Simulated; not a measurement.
Total density of states per atom from r²SCAN (plane waves, PAW), in 0.25 eV bins, energy from the Fermi level:

(E (eV), states/eV/atom): (-7.85, 0.00); (-7.60, 0.00); (-7.35, 0.00); (-7.10, 0.00); (-6.85, 0.00); (-6.60, 0.00); (-6.35, 0.03); (-6.10, 0.11); (-5.85, 0.20); (-5.60, 0.48); (-5.35, 0.77); (-5.10, 9.12); (-4.85, 5.29); (-4.60, 0.00); (-4.35, 0.00); (-4.10, 0.00); (-3.85, 1.99); (-3.60, 0.52); (-3.35, 0.31); (-3.10, 0.48); (-2.85, 0.52); (-2.60, 0.59); (-2.35, 0.53); (-2.10, 0.42); (-1.85, 0.37); (-1.60, 0.46); (-1.35, 0.75); (-1.10, 1.26); (-0.85, 1.24); (-0.60, 1.24); (-0.35, 2.67); (-0.10, 1.06); (0.15, 0.14); (0.40, 0.20); (0.65, 0.33); (0.90, 2.06); (1.15, 5.70); (1.40, 0.87); (1.65, 1.76); (1.90, 0.39); (2.15, 5.97); (2.40, 1.51); (2.65, 0.82); (2.90, 0.87); (3.15, 1.10); (3.40, 0.77); (3.65, 0.70); (3.90, 1.05); (4.15, 0.84); (4.40, 0.82); (4.65, 0.71)

Which of these materials gives this?
A. Ga3Co, P4_2/mnm (Ga on 4c, Ga on 8j, Co on 4g)
B. CeC2, MoSi2 or CaC2 type
C. Tb3GaC, anti-perovskite
D. ErGa3, Cu3Au type

C, Tb3GaC, anti-perovskite. Within 0.5 eV of the Fermi level: Tb 4f 57 %, Tb 5d 25 %, Ga 4p 14 %. Projections are on Löwdin-orthogonalised atomic valence shells; empty p or d shells of many metals are not among them.

Space group Pm-3m (anti-perovskite). The first step of the workflow began from a Materials Project structure, measured or hypothetical; the Crystallography Open Database copy checked does not list it. Its standing as an ambient phase is unchecked. The r²SCAN relaxation kept the symmetry of its start; its stability against distortions is not shown here. Magnetic state: ferromagnetic, the only order run, not a proven ground state. The 4f shell is in the valence, and the state reached may lie above the lowest one. Other orbital occupations within this spin state were not tried. No Hubbard U is applied. Scalar-relativistic: spin–orbit coupling is off unless named, which matters more the heavier the elements.

Potentials: the later of the program's two PAW sets.
